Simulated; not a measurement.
Input file for the program:

Input:
```yaml
crystal:
  lattice:
    - [3.6062093669, 0.0, 0.0]
    - [-1.8031046835, 3.1230689231, 0.0]
    - [0.0, 0.0, 32.0]
  periodic: [true, true, false]
  atoms:
    - { symbol: S, position: [0.6666666667, 0.3333333333, 0.5450176503] }
    - { symbol: Zr, position: [0.0, 0.0, 0.5] }
    - { symbol: S, position: [0.3333333333, 0.6666666667, 0.4549823497] }
kpoints:
  mp_grid: { grid: [12, 12, 1] }
basis: { xc_grid: 2 }
hamiltonian:
  xc: lda
  pseudopotentials: { kind: paw }
scf:
  occupations: { method: gaussian, width: 0.01 }
relax:
  f_tol: 0.002
  max_steps: 80
  cell: { stress_2d_tol: 0.01 }
output:
  eigenvalues: true
```

Output (shortened):

```
Pseudopotential: S, paw, valence charge 6
Pseudopotential: Zr, paw, valence charge 12
Functional definition: SPW92
Crystal: 3 atoms, lattice volume = 360.398 Å³
Basis set: ecut = 420 eV, 6947 PW (Γ), exchange–correlation on 50×50×432 points (8 copies of the dense FFT grid, shifted against one another)
Bands: 16, of which v1, the nominal top of the filled ones, is band 12 counted from 1 (11 counted from 0)
Symmetry: 12 space group operations
Space group: P-3m1 (ITA 164), of the structure as read, at distance tolerance 7.1e-5 Å
k-points: 19 of 144
SCF iter   1: F=—  HF=-5821.136419 eV  |F-HF|=—  |Δ(HF+E_count)|=         —  Δρ=2.92e-3  dr2=4.49e-2  ethr=1.77e-3  ⟨swp⟩=14.9  Hψ=2971  notcnv=0
preconditioner: auto → none
SCF iter   2: F=—  HF=-5821.138475 eV  |F-HF|=—  |Δ(HF+E_count)|=   2.06e-3  Δρ=2.29e-3  dr2=5.34e-2  ethr=1.87e-4  ⟨swp⟩=4.8  Hψ=991  notcnv=0
SCF iter   3: F=—  HF=-5821.128072 eV  |F-HF|=—  |Δ(HF+E_count)|=   1.04e-2  Δρ=1.01e-3  dr2=2.51e-3  ethr=1.87e-4  ⟨swp⟩=2.9  Hψ=528  notcnv=0
SCF iter   4: F=—  HF=-5821.127986 eV  |F-HF|=—  |Δ(HF+E_count)|=   8.58e-5  Δρ=3.00e-4  dr2=2.03e-4  ethr=1.05e-5  ⟨swp⟩=3.5  Hψ=673  notcnv=0
SCF iter   5: F=—  HF=-5821.128080 eV  |F-HF|=—  |Δ(HF+E_count)|=   9.45e-5  Δρ=4.60e-5  dr2=5.45e-6  ethr=8.47e-7  ⟨swp⟩=3.3  Hψ=624  notcnv=0
SCF iter   6: F=—  HF=-5821.128169 eV  |F-HF|=—  |Δ(HF+E_count)|=   8.86e-5  Δρ=1.77e-5  dr2=1.37e-6  ethr=2.27e-8  ⟨swp⟩=3.1  Hψ=666  notcnv=0
SCF iter   7: F=—  HF=-5821.128168 eV  |F-HF|=—  |Δ(HF+E_count)|=   4.01e-7  Δρ=7.28e-6  dr2=2.09e-7  ethr=5.69e-9  ⟨swp⟩=2.6  Hψ=570  notcnv=0
SCF iter   8: F=-5821.128168 eV  HF=-5821.128168 eV  |F-HF|=6.45e-9  |Δ(HF+E_count)|=   5.45e-8  Δρ=1.34e-6  dr2=9.52e-9  ethr=4.17e-10  ⟨swp⟩=9.5  Hψ=1812  notcnv=0
SCF 1 converged in 8 iterations: F = -5821.128168 eV  dr2 = 9.52e-9
relax step   1: F+E_penalty+E_count = -5821.12816837 eV  Δ(F+E_penalty+E_count) = +0.000e0 eV  max|allowed force component| = 7.982e-4 eV/Å  Δτ_max = 0.0000 Å  P = -0.014 N/m  Ω = 360.398 Å³  fix = [c, alpha, beta]  reactions: c  0.000 N/m  (8 SCF iters, dr2 …
Crystal: 3 atoms, lattice volume = 360.272 Å³
iter 1 solved again at ethr=2.46e-9 eV; its pass at ethr=3.10e-3 eV (dr2=5.90e-7 eV) is discarded
SCF iter   1: F=—  HF=-5821.128173 eV  |F-HF|=—  |Δ(HF+E_count)|=         —  Δρ=1.04e-5  dr2=4.80e-7  ethr=2.46e-9  ⟨swp⟩=4.5  Hψ=3016  notcnv=0
preconditioner: auto → none
SCF iter   2: F=—  HF=-5821.128173 eV  |F-HF|=—  |Δ(HF+E_count)|=   1.47e-7  Δρ=4.20e-6  dr2=6.56e-8  ethr=2.00e-9  ⟨swp⟩=2.1  Hψ=462  notcnv=0
SCF iter   3: F=—  HF=-5821.128173 eV  |F-HF|=—  |Δ(HF+E_count)|=   3.91e-9  Δρ=2.97e-6  dr2=6.97e-8  ethr=2.73e-10  ⟨swp⟩=3.5  Hψ=649  notcnv=0
SCF iter   4: F=—  HF=-5821.128173 eV  |F-HF|=—  |Δ(HF+E_count)|=   1.15e-8  Δρ=1.03e-6  dr2=8.57e-9  ethr=2.73e-10  ⟨swp⟩=2.5  Hψ=456  notcnv=0
SCF iter   5: F=—  HF=-5821.128173 eV  |F-HF|=—  |Δ(HF+E_count)|=   1.26e-9  Δρ=4.17e-7  dr2=3.13e-10  ethr=3.57e-11  ⟨swp⟩=3.1  Hψ=515  notcnv=0
SCF iter   6: F=-5821.128173 eV  HF=-5821.128173 eV  |F-HF|=1.36e-11  |Δ(HF+E_count)|=  9.28e-11  Δρ=5.06e-8  dr2=4.88e-12  ethr=1.28e-12  ⟨swp⟩=7.5  Hψ=1637  notcnv=0
SCF 2 converged in 6 iterations: F = -5821.128173 eV  dr2 = 4.88e-12
relax step   2: F+E_penalty+E_count = -5821.12817288 eV  Δ(F+E_penalty+E_count) = -4.513e-6 eV  max|allowed force component| = 1.730e-3 eV/Å  Δτ_max = 0.0005 Å  P = -0.004 N/m  Ω = 360.272 Å³  energy of the carried Pulay correction = +2.754e-6 eV  fix = [c, …
Crystal: 3 atoms, lattice volume = 360.272 Å³
iter 1 solved again at ethr=1.07e-7 eV; its pass at ethr=3.10e-3 eV (dr2=2.58e-5 eV) is discarded
SCF iter   1: F=—  HF=-5821.128087 eV  |F-HF|=—  |Δ(HF+E_count)|=         —  Δρ=4.00e-7  dr2=6.77e-10  ethr=1.07e-7  ⟨swp⟩=5.8  Hψ=4394  notcnv=0
preconditioner: auto → none
SCF iter   2: F=—  HF=-5821.128170 eV  |F-HF|=—  |Δ(HF+E_count)|=   8.35e-5  Δρ=4.20e-7  dr2=2.66e-9  ethr=2.82e-12  ⟨swp⟩=6.6  Hψ=1344  notcnv=0
SCF iter   3: F=—  HF=-5821.128170 eV  |F-HF|=—  |Δ(HF+E_count)|=  5.20e-10  Δρ=1.61e-7  dr2=1.42e-10  ethr=2.82e-12  ⟨swp⟩=2.2  Hψ=440  notcnv=0
SCF iter   4: F=—  HF=-5821.128170 eV  |F-HF|=—  |Δ(HF+E_count)|=  3.46e-11  Δρ=1.13e-7  dr2=7.38e-11  ethr=5.91e-13 (applied; sched 1.00e-12)  ⟨swp⟩=2.0  Hψ=446  notcnv=0
SCF iter   5: F=—  HF=-5821.128170 eV  |F-HF|=—  |Δ(HF+E_count)|=  1.09e-11  Δρ=3.43e-8  dr2=2.94e-12  ethr=3.07e-13 (applied; sched 1.00e-12)  ⟨swp⟩=2.2  Hψ=439  notcnv=0
SCF iter   6: F=—  HF=-5821.128170 eV  |F-HF|=—  |Δ(HF+E_count)|=  2.73e-12  Δρ=2.03e-8  dr2=3.30e-12  ethr=1.23e-14 (applied; sched 1.00e-12)  ⟨swp⟩=3.4  Hψ=640  notcnv=0
SCF iter   7: F=-5821.128170 eV  HF=-5821.128170 eV  |F-HF|=3.18e-11  |Δ(HF+E_count)|=  1.27e-11  Δρ=7.21e-9  dr2=2.80e-13  ethr=1.00e-12  ⟨swp⟩=6.3  Hψ=1765  notcnv=0
SCF 3 converged in 7 iterations: F = -5821.128170 eV  dr2 = 2.80e-13
relax step   3: F+E_penalty+E_count = -5821.12817041 eV  Δ(F+E_penalty+E_count) = +2.475e-6 eV  max|allowed force component| = 1.728e-3 eV/Å  Δτ_max = 0.0000 Å  P = -0.004 N/m  Ω = 360.272 Å³  fix = [c, alpha, beta]  reactions: c  0.000 N/m  stress off target …
basis re-selected at this cell: Δ(F+E_penalty+E_count) = +2.475e-6 eV, ΔP =  0.000 N/m vs the last step
the relaxation is at rest under the 12 symmetry operations that the run kept from its start: a minimum is not shown …
SCF converged after 7 iterations
Stability not checked: this state was not tested for a lower state beside it, because too few of the mixer's solves of this state at the end of the SCF gave a …
Free energy (F): -5821.128170 eV
Harris-Foulkes:  -5821.128170 eV  (|F-HF|=3.18e-11)
Internal energy: -5821.128170 eV  (E = F + TS)
E sigma→0 (E₀):  -5821.128170 eV
Fermi energy:    -6.014389 eV
--- Per-component energies (eV) ---
  E_band       = -487.849949
  E_kinetic    = 549.578989
  E_local      = -31847.842844  (includes V_loc(G=0)·N_el)
  E_nonlocal   = 140.958202
  E_hartree    = 15565.331443
  E_xc         = -354.137328
  E_vxc        = -367.506065  (∫ρ·V_xc dr)
  E_paw        = -3986.172541  (= ΣΔE_a)
  E_vpaw       = -93.701101  (= ΣTr[D̂ρ^β])
  E_aug_tail   = 0.000024  (compensation charges beyond the density's cutoff)
  E_ewald      = 14110.479087
  E_core_change = 0.676796  (= ΣΔE_core)
  E_smearing   =  0.000000  (= −TS)
  E_closure    =  0.000000  (closes the sum)
  Σ components = -5821.128170   (vs F -5821.128170, Δ=0.00e0)
  [band-id]    e_kinetic+e_local+e_nonlocal+2·e_hartree+e_vxc+e_vpaw+e_augmentation_tail = -487.849907   (vs E_band -487.849949, Δ=4.17e-5)
--- Forces (eV/Å), atoms counted from 1 ---
  atom   1  S      0.00000000     0.00000000    -0.00172753
  atom   2  Zr     0.00000000     0.00000000     0.00000000
  atom   3  S      0.00000000     0.00000000     0.00172753
  max |Σ_I F_I| component: 9.25e-18 eV/Å
--- 2D stress c σ (N/m, compression-positive) ---
       -0.003878       0.000000       0.000000
        0.000000      -0.003878       0.000000
        0.000000       0.000000       0.000000
  P = ½ c Tr σ = -0.0039 N/m
--- Band table (eV; the first three rows and the last of 19) ---
  k-point 0: bands = ["-55.1174", "-33.2738", "-33.0959", "-33.0959", "-19.0906", "-17.8264", "-10.4845", "-9.2595", "-9.2595", "-7.4962", "-6.4960", "-6.4960", "-4.9311", "-4.9311", "-3.9880", "-1.1427"]
  k-point 1: bands = ["-55.1157", "-33.2688", "-33.1186", "-33.1007", "-19.0113", "-17.8391", "-10.3880", "-9.4341", "-9.2121", "-7.3002", "-7.0137", "-6.7286", "-4.8496", "-4.6503", "-3.8785", "-1.5687"]
  k-point 2: bands = ["-55.1111", "-33.2555", "-33.1797", "-33.1138", "-18.7911", "-17.8717", "-10.1293", "-9.7206", "-9.0968", "-8.0116", "-7.1268", "-7.0111", "-4.9259", "-4.1252", "-3.5975", "-1.9920"]
  k-point 18: bands = ["-55.0891", "-33.3204", "-33.3204", "-33.1901", "-17.8028", "-17.8028", "-9.9521", "-9.9521", "-9.7836", "-8.4313", "-8.4313", "-8.1658", "-4.1459", "-3.3397", "-3.3397", "-1.0715"]
--- Relaxed structure (2 steps of the walk, 2 accepted, 1 SCFs on fresh bases) ---
  F+E_penalty+E_count = -5821.12817041 eV   max|allowed force component| = 1.728e-3 eV/Å   (the final SCF, on the basis selected at the relaxed cell)
  cell:  # Å, volume = 360.2722 Å³
    - [3.605579270318303, 2.8862392756780536e-11, 1.756059532217938e-95]
    - [-1.8027896351841475, 3.122523243439779, -3.512115079821816e-95]
    - [1.558254092165098e-94, -2.6989711759144485e-94, 32.0]
  atoms:
    - { symbol: S, position: [0.6666666666666666, 0.3333333333333333, 0.5450339204634702] }
    - { symbol: Zr, position: [0.0, 0.0, 0.5] }
    - { symbol: S, position: [0.3333333333333333, 0.6666666666666666, 0.4549660795365298] }
```

Cost: roughly 40 core-seconds on shared cores.

A layer that has been made, often on a substrate. The cell was relaxed with LDA under the symmetry of its start; whether a distortion lowers the energy is not shown. No spin polarisation was allowed. Spin–orbit coupling is left out wherever it is not named.

Potentials: the later of the program's two PAW sets.

The program is a plane-wave DFT code.
